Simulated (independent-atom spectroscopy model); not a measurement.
# Ion backscattering of TiHgO₃

Material: TiHgO₃, density 8.669 g/cm³ (from a cell in the Crystallography Open Database). Simulated ion backscattering from a thin film (Rutherford cross sections with L'Ecuyer screening, mean atomic weights, no energy loss or resonances); ideal resolution, and atoms about as light as the ion give no peak.

Conditions: 2.3 MeV ⁴He ions, scattering angle 165°.

| energy (keV) | assignment | relative intensity | kinematic factor | cross section (b/sr) |
| --- | --- | --- | --- | --- |
| 842 | O | 2.7 | 0.3659 | 0.0572 |
| 1654 | Ti | 7.6 | 0.7192 | 0.483 |
| 2126 | Hg | 100.0 | 0.9245 | 6.39 |
